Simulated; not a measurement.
A starting guess for TaW:

```
CELL_PARAMETERS angstrom
      1.64337    -4.99698     0.00000
      1.64337     4.99698     0.00000
      0.00000     0.00000     4.12451
ATOMIC_POSITIONS crystal
  Ta 0.63900 0.36100 0.25000
  W  0.91800 0.08200 0.25000
  Ta 0.36100 0.63900 0.75000
  W  0.08200 0.91800 0.75000
```

### Question
What pressure and largest force component does plane-wave PAW r²SCAN find here?

### Answer
16.7 GPa and 1.73 eV/Å.

### Question
Cell and atoms are relaxed under the start's symmetry. What changes?

### Answer
The volume grows by 3.8 % and the energy changes by -136 meV/atom; space group Cmcm. Structure at the end of this first relaxation, on an 11×11×8 k-mesh:
```
CELL_PARAMETERS angstrom
      1.52825    -5.13263     0.00000
      1.52825     5.13263     0.00000
      0.00000     0.00000     4.48091
ATOMIC_POSITIONS crystal
  Ta 0.65039 0.34961 0.25000
  W  0.91473 0.08527 0.25000
  Ta 0.34961 0.65039 0.75000
  W  0.08527 0.91473 0.75000
```

The start of the workflow was typed in or built on a structure type; neither database checked (COD, Materials Project) lists it. It is a hypothetical cell. Symmetry was held in the r²SCAN relaxation; its stability against distortions is not shown here. The run is not spin-polarised. Its formation energy is positive at this level, so it lies above the separate elements and is not the stable phase. Scalar-relativistic: spin–orbit coupling is off unless named, which matters more the heavier the elements.

Potentials: the earlier of the program's two PAW sets. The files were generated under PBE; for other functionals the program regenerates the frozen cores, and for LDA and PBEsol the local potential too.
